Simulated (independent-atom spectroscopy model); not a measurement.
## X-ray reflectivity of TaN / Cr / ZrO₂ / Al₂O₃

Calculated: specular X-ray reflectivity by Parratt recursion with Névot-Croce roughness and Henke factors; no beam divergence or background; θ is the grazing angle of incidence, not 2θ. Photon energy 8047.8 eV; layers from the top.

```
layer  density (g/cm³)  thickness (nm)  roughness of its top (nm)
  TaN            12.99            1.95                       0.45
   Cr             6.87            50.7                       0.65
 ZrO₂             4.85            2.21                       0.18
Al₂O₃             3.95       substrate                       0.74
```

(θ (°), log₁₀ R): (0.070, -0.01), (0.090, -0.02), (0.110, -0.02), (0.130, -0.03), (0.150, -0.03), (0.170, -0.03), (0.190, -0.04), (0.210, -0.05), (0.230, -0.05), (0.250, -0.06), (0.270, -0.07), (0.290, -0.09), (0.310, -0.11), (0.330, -0.14), (0.350, -0.20), (0.370, -0.35), (0.390, -0.53), (0.410, -0.68), (0.430, -0.82), (0.450, -0.93), (0.470, -0.98), (0.490, -1.15), (0.510, -1.16), (0.530, -1.21), (0.550, -1.38), (0.570, -1.37), (0.590, -1.39), (0.610, -1.55), (0.630, -1.59), (0.650, -1.55), (0.670, -1.66), (0.690, -1.79), (0.710, -1.74), (0.730, -1.76), (0.750, -1.90), (0.770, -1.96), (0.790, -1.90), (0.810, -1.96), (0.830, -2.11), (0.850, -2.12)

The reflectivity stays below one half from 0.37° on. Away from its ends the grid shows 3 minima deeper than 0.02 in log₁₀ R, and log₁₀ R is -2.1 at 0.85°.
